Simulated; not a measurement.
Input:

Starting cell, LiTaO₃ (LiNbO3 type, space group R3c):

```
CELL_PARAMETERS angstrom
      2.59590     1.49875     4.64067
     -2.59590     1.49875     4.64067
      0.00000    -2.99749     4.64067
ATOMIC_POSITIONS crystal
  Li 0.70567 0.70567 0.70567
  Li 0.20567 0.20567 0.20567
  Ta 0.98777 0.98777 0.98777
  Ta 0.48777 0.48777 0.48777
  O  0.62568 0.86923 0.26136
  O  0.86923 0.26136 0.62568
  O  0.26136 0.62568 0.86923
  O  0.76136 0.36923 0.12568
  O  0.36923 0.12568 0.76136
  O  0.12568 0.76136 0.36923
```

The atoms are displaced by Q × the pattern below (from a DFPT mode at Γ, largest move 1; Q in Å), at fixed cell.

```tsv
atom	x	y	z
Li1	0.000	0.000	-0.203
Li2	0.000	0.000	-0.203
Ta3	0.000	0.000	-0.046
Ta4	0.000	0.000	-0.046
O5	0.255	0.945	0.203
O6	0.691	-0.693	0.203
O7	-0.946	-0.252	0.203
O8	-0.691	-0.693	0.203
O9	-0.255	0.945	0.203
O10	0.946	-0.252	0.203
```

Level of theory: PBE (plane waves to 420 eV, PAW, scalar-relativistic). k mesh 8×8×8 (Γ-centred), Fermi-Dirac smearing 0.05 eV. E stands for the smeared free energy. Left out: 3 of 13 points, with atoms too close for the PAW data. LiTaO3 is run without spin polarisation. LiTaO3 was relaxed with its symmetry unable to fall. Spin-orbit coupling is left out, though Ta is heavy. The zero of ΔE is the undisplaced structure.

The scan covers Q from -0.280 to 0.140 Å in 10 points.

Question: Is this a single well or a double well?

Answer: A single well with its minimum at or next to zero displacement.

Question: Is the energy the same for displacements of ±0.140 Å, and if not, which side lies higher?

Answer: Not even: the positive side lies higher at ±0.140 Å.

Question: What is the energy change at Q = 0.140 Å?

Answer: 1516 meV/cell.

Question: What harmonic wavenumber does the curvature at Q = 0 give?

Answer: 574 cm⁻¹.

(A displaced cell: forces are minus the slopes of the energy, force constants its curvatures, and phonons follow from these.)
